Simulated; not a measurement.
HfSiO₄ in space group I4_1/amd (No. 141; O on 16h, Si on 4b, Hf on 4a) at seven volumes, r²SCAN (plane waves, PAW), shape and atoms relaxed at each. One row is withheld.

| V (Å³/atom) | P (GPa) | gap on the k-mesh (eV) |
|---|---|---|
| 9.809 | ? | ? |
| 10.132 | 16.82 | 6.36 |
| 10.456 | 7.70 | 6.19 |
| 10.779 | 0.00 | 6.01 |
| 11.102 | -6.44 | 5.84 |
| 11.426 | -11.77 | 5.67 |
| 11.749 | -16.06 | 5.51 |

Question: Fit the shown pressures and predict the withheld one.

Answer: P = (3/2)B₀(x^(7/2) − x^(5/2))[1 + (3/4)(B′ − 4)(x − 1)] with x = (V₀/V)^(2/3). Least squares on the six rows gives V₀ = 10.778 Å³/atom, B₀ = 233 GPa, B′ = 5.12. At V = 9.809, x = 1.0648 and P = 27.95 GPa. The run itself gave 27.58 GPa.

Question: Do the same for the gap.

Answer: A parabola in y = ln(V/V₀) gives E_g = 6.01 + (-5.7)y + (-1)y² eV; at y = -0.0942 that is 6.54 eV. The run gave 6.54 eV.

Symmetry was held in the r²SCAN relaxation. No spin polarisation was allowed. Spin–orbit coupling is left out wherever it is not named.

Potentials: the later of the program's two PAW sets.
